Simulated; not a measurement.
The relaxed structure here is a generated cell of ZrAl3: the first start was made by placing the elements on the sites of a structure type, and the end was not matched to a known phase here, so it may be hypothetical. Known forms of ZrAl3 include space group No. 139.

A relaxed structure of ZrAl3. Level of theory: PBEsol (plane waves to 420 eV, PAW, scalar-relativistic).

```xyz
8
Lattice="-1.9596 4.1396 4.7407 1.9596 -4.1396 4.7407 1.9596 4.1396 -4.7407" Properties=species:S:1:pos:R:3 pbc="T T T"
Al     2.9394     0.9823    -0.8114
Al    -0.9798     3.1573     3.9293
Al     0.9798     1.0692     4.0792
Al     0.9798     0.9540     6.7652
Al     0.9798     3.0703    -0.6615
Al     0.9798     3.1856     2.0246
Zr     2.9394     1.1416     1.9504
Zr     0.9798    -1.1416     1.9504
```

Task: Determine the symmetry and give the standard cell with its independent sites.

Result: Space group Ima2 (No. 46); a = 3.9193 Å, b = 8.2792 Å, c = 9.4813 Å, α = β = γ = 90.00°

| atom | site | symmetry | x | y | z |
|---|---|---|---|---|---|
| Al | 4b | m.. | 0.2500 | 0.1187 | 0.0856 |
| Al | 4b | m.. | 0.2500 | 0.6291 | 0.0698 |
| Al | 4b | m.. | 0.7500 | 0.1152 | 0.2865 |
| Zr | 4b | m.. | 0.2500 | 0.3621 | 0.2943 |

Task: Give the shortest distances between elements (the closest pairs, up to four, under 3.6 Å).

Result: Al–Al 2.69 Å; Al–Zr 2.77 Å; Zr–Zr 3.01 Å.

The volume per atom is 19.23 Å³, the density comes out as 3.72 g/cm³ and the band gap comes out as no gap (metallic). The density of states at the Fermi level is about 0.72 states/eV/atom (0.05 eV Fermi–Dirac broadening, 13×13×13 k-mesh).

No spin polarisation in the result.

The run could not lose the symmetry of its start: the end is stationary, and may be a saddle point rather than a minimum.

It was reached from a disturbed copy of a P6mm (No. 183) cell, against which it lies -0.24 eV/atom.
